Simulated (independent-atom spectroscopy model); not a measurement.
Angle-resolved photoemission from 8 nm InSb on Si

Simulated: angle-resolved photoelectron peak ratio of a uniform film on a substrate, with effective attenuation lengths from TPP-2M inelastic mean free paths (nominal band gaps) corrected for elastic scattering by the single-scattering albedo, Dirac-Hartree-Slater cross sections, magic-angle geometry in the dipole approximation. Angles are from the surface normal. Film InSb (5.13 g/cm³) on Si (2.33 g/cm³), photon energy 1486.7 eV, peaks Sb 3d5/2 (film) and Si 2s (substrate).

Attenuation lengths: 2.02 nm for the film peak in the film, 2.68 nm for the substrate peak in the film and 2.75 nm in the substrate.

The ratio is R = R∞·[1 − exp(−d/(L_f cos θ))]/exp(−d/(L_s cos θ)), with L_f and L_s the first two lengths and R∞ = 3.232 the ratio of the bulk signals, which holds the third.

```tsv
emission angle (°)	film/substrate ratio
0	63.1
10	66.1
20	76.7
30	101
40	159
45	221
```
